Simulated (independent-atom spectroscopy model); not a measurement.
**X-ray reflectivity of Ni / SiC / WO₃ / Be / Si**

Calculated: specular X-ray reflectivity by Parratt recursion with Névot-Croce roughness and Henke factors; no beam divergence or background; θ is the grazing angle of incidence, not 2θ. Photon energy 17479.3 eV; layers from the top.

| layer | density (g/cm³) | thickness (nm) | roughness of its top (nm) |
| --- | --- | --- | --- |
| Ni | 8.18 | 3.97 | 0.63 |
| SiC | 3.14 | 8.32 | 0.76 |
| WO₃ | 6.88 | 7.07 | 0.84 |
| Be | 1.82 | 39.1 | 0.45 |
| Si | 2.33 | substrate | 0.87 |

(θ (°), log₁₀ R): (0.060, -0.01), (0.070, -0.02), (0.080, -0.02), (0.090, -0.02), (0.100, -0.03), (0.110, -0.04), (0.120, -0.05), (0.130, -0.07), (0.140, -0.15), (0.150, -0.35), (0.160, -1.38), (0.170, -0.96), (0.180, -0.59), (0.190, -0.47), (0.200, -0.44), (0.210, -0.51), (0.220, -0.64), (0.230, -0.80), (0.240, -1.05), (0.250, -1.46), (0.260, -1.64), (0.270, -1.57), (0.280, -1.51), (0.290, -1.40), (0.300, -1.39), (0.310, -1.50), (0.320, -1.64), (0.330, -1.77), (0.340, -1.98), (0.350, -2.17), (0.360, -2.11), (0.370, -2.05), (0.380, -2.04), (0.390, -2.01), (0.400, -2.03), (0.410, -2.16), (0.420, -2.38), (0.430, -2.62), (0.440, -3.02), (0.450, -4.00)

The reflectivity stays below one half from 0.15° on. Away from its ends the grid shows 3 minima deeper than 0.02 in log₁₀ R, and log₁₀ R is -4.0 at 0.45°. Above the critical angle this step would barely resolve the fastest fringes.
